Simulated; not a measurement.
A decomposition energy, worked out: Al3Rh2

Method: DFT PBE, scalar-relativistic, plane waves, PAW. All cells share a 420 eV cutoff and Γ-centred k meshes spaced at most about 0.3 Å⁻¹ (about 0.25 or finer for metals, 2π included). No spin polarisation.

Formation energies are uncorrected and refer to the elements' standard structures at the same level.

All energies are static (0 K, no zero-point motion).

A trial structure of Al3Rh2 (reached from: random cell; relaxed: space group P4mm (No. 99), a = 3.737 Å, c = 6.116 Å) has a formation energy of -0.407 eV/atom. At its composition the lowest mixture among the elements and 4 reference phases computed alike (others may be missing) consists of these:

| phase | source | ΔE_f (eV/atom) |
| --- | --- | --- |
| AlRh (Pm-3m) | Materials Project | -1.076 |
| Al5Rh2 (P6_3/mmc) | Materials Project | -0.733 |

Problem. Write the balanced decomposition and find its energy per atom, per formula unit and per mole of formula units.

Solution. Balancing Al and Rh gives 3 Al3Rh2 → 4 AlRh + Al5Rh2. The left side holds 15 atoms, and the products take 8/15 (AlRh) and 7/15 (Al5Rh2) of them. The mixture therefore lies at 8/15 × (-1.076) + 7/15 × (-0.733) = -0.916 eV/atom. The reaction energy is -0.916 − (-0.407) = -0.509 eV/atom. Times 5 atoms that is -2.545 eV per Al3Rh2, and times 96.485 it is -246 kJ per mole of Al3Rh2. Decomposition is downhill, so the trial structure is unstable against this mixture.
